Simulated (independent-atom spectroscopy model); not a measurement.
**X-ray reflectivity of Cr / IrO₂ / Ti / MgO**

Simulated: specular X-ray reflectivity by Parratt recursion with Névot-Croce roughness and Henke factors; no beam divergence or background; θ is the grazing angle of incidence, not 2θ. Photon energy 8047.8 eV; layers from the top.

| layer | density (g/cm³) | thickness (nm) | roughness of its top (nm) |
| --- | --- | --- | --- |
| Cr | 7.01 | 8.29 | 0.63 |
| IrO₂ | 10.39 | 21.1 | 0.41 |
| Ti | 4.36 | 37.8 | 0.65 |
| MgO | 3.58 | substrate | 0.65 |

| θ (°) | log₁₀ R |
| --- | --- |
| 0.06 | -0.01 |
| 0.07 | -0.02 |
| 0.08 | -0.02 |
| 0.09 | -0.02 |
| 0.1 | -0.03 |
| 0.11 | -0.03 |
| 0.12 | -0.03 |
| 0.13 | -0.03 |
| 0.14 | -0.04 |
| 0.15 | -0.04 |
| 0.16 | -0.04 |
| 0.17 | -0.05 |
| 0.18 | -0.05 |
| 0.19 | -0.05 |
| 0.2 | -0.06 |
| 0.21 | -0.06 |
| 0.22 | -0.07 |
| 0.23 | -0.07 |
| 0.24 | -0.07 |
| 0.25 | -0.08 |
| 0.26 | -0.09 |
| 0.27 | -0.09 |
| 0.28 | -0.10 |
| 0.29 | -0.11 |
| 0.3 | -0.12 |
| 0.31 | -0.13 |
| 0.32 | -0.14 |
| 0.33 | -0.15 |
| 0.34 | -0.17 |
| 0.35 | -0.19 |
| 0.36 | -0.21 |
| 0.37 | -0.24 |
| 0.38 | -0.29 |
| 0.39 | -0.35 |
| 0.4 | -0.45 |
| 0.41 | -0.62 |
| 0.42 | -0.92 |
| 0.43 | -1.46 |
| 0.44 | -2.03 |
| 0.45 | -1.61 |
| 0.46 | -1.42 |
| 0.47 | -1.48 |
| 0.48 | -1.75 |
| 0.49 | -2.14 |
| 0.5 | -2.14 |
| 0.51 | -1.82 |
| 0.52 | -1.58 |
| 0.53 | -1.43 |
| 0.54 | -1.36 |
| 0.55 | -1.36 |

The reflectivity stays below one half from 0.39° on. Away from its ends the grid shows 2 minima deeper than 0.02 in log₁₀ R, and log₁₀ R is -1.4 at 0.55°.
